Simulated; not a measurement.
# AcRuGe in the BaPtSb-type structure

Computed with an electronic-structure code (plane waves, PAW, 600 eV cutoff): PBEsol, scalar-relativistic, no spin polarisation, 8×8×8 k-mesh, Gaussian smearing of 0.05 eV; PAW files: the program's generated set soft_2.

```
CELL_PARAMETERS angstrom
4.24582 0.00000 0.00000
-2.12291 3.67699 0.00000
0.00000 0.00000 4.48946
ATOMIC_POSITIONS crystal
Ac 0.00000 0.00000 0.00000
Ru 0.66667 0.33333 0.50000
Ge 0.33333 0.66667 0.50000
```

The cell came from substitution into a structure type; whether the compound takes it is for experiment to say.

The cell above was scaled in volume, and shape and atoms were relaxed at each volume within its symmetry. Energies are counted from the cell above.

Cell and atoms are those of this level's equilibrium.

| V (Å³/atom) | ΔE (meV/atom) | P from the stress (GPa) |
| --- | --- | --- |
| 22.428 | 11.02 | 4.10 |
| 22.896 | 2.44 | 1.87 |
| 23.363 | 0.00 | -0.13 |
| 23.830 | 3.11 | -1.97 |
| 24.297 | 11.26 | -3.61 |

Do the energies and the pressures agree? Compare −ΔE/ΔV between neighbouring points (1 meV/Å³ = 0.1602 GPa) with the mean of their pressures.

```csv
interval (Å³/atom),−ΔE/ΔV (GPa),mean P (GPa)
22.43 to 22.90,2.9,3.0
22.90 to 23.36,0.8,0.9
23.36 to 23.83,-1.1,-1.0
23.83 to 24.30,-2.8,-2.8
```
They differ by 0.04 GPa at most.

What do the two routes give for V0, B0 and B0′?

A third-order Birch–Murnaghan fit of the energies: V0 = 23.33 Å³/atom, B0 = 96 GPa, B0′ = 3.9. A polynomial of P in ln V, with B = −dP/d ln V at P = 0: V0 = 23.33 Å³/atom, B0 = 96 GPa, B0′ = 3.9.

B0·V0 = 95.8 GPa × 23.33 Å³ = 13.95 eV/atom sets the scale: near the minimum ΔE ≈ ½ B0 V0 x², with x = V/V0 − 1, and a pressure of 1.0 GPa squeezes the volume by about 1 %. At the ends of the curve: x = −3.9 % predicts 10.4 meV/atom and the run gives 11.0; x = +4.2 % predicts 12.1 meV/atom and the run gives 11.3. The curve is steeper than the parabola on the compressed side and flatter on the expanded side: the bulk modulus rises with pressure.

For elements this heavy, spin–orbit coupling would shift levels and gaps; it isn't included here. The cell is a metal with an odd number of electrons, and spin polarisation wasn't tried.

Wall times with 3 atoms in the input, where recorded: PBEsol fixed-volume relaxation (4 runs), 32 to 35 s each; PBEsol single point, 40 s. They ran on 4 threads (processor not recorded). This isn't a like-for-like benchmark. The program was a development build.
